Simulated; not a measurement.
Consider the following.

FeAs₂:
```cif
data_As4Fe2
_chemical_formula_sum 'Fe2 As4'
_space_group_name_H-M_alt 'P 1'
_space_group_IT_number 1
_cell_length_a 5.24952
_cell_length_b 5.96601
_cell_length_c 2.87314
_cell_angle_alpha 90.000
_cell_angle_beta 90.000
_cell_angle_gamma 90.000
loop_
_space_group_symop_operation_xyz
  'x, y, z'
loop_
_atom_site_label
_atom_site_type_symbol
_atom_site_fract_x
_atom_site_fract_y
_atom_site_fract_z
_atom_site_occupancy
Fe1 Fe 0.00000 0.00000 0.00000 1
Fe2 Fe 0.50000 0.50000 0.50000 1
As1 As 0.17867 0.36305 0.00000 1
As2 As 0.82133 0.63695 0.00000 1
As3 As 0.67867 0.13695 0.50000 1
As4 As 0.32133 0.86305 0.50000 1
```

This is the r²SCAN-relaxed structure.

All from plane-wave PAW r²SCAN, unless another level is named. Predict the Bader charges.

Fe +0.30, As -0.15 e.

Space group Pnnm. The workflow started from a Materials Project entry (that database holds measured and hypothetical structures alike); the Crystallography Open Database files this formula in space group No. 58, but the cells were not matched. Its standing as an ambient phase is unchecked. The r²SCAN relaxation kept the symmetry of its start; whether a distortion lowers the energy is not shown. No spin polarisation was allowed.

Potentials: the later of the program's two PAW sets.
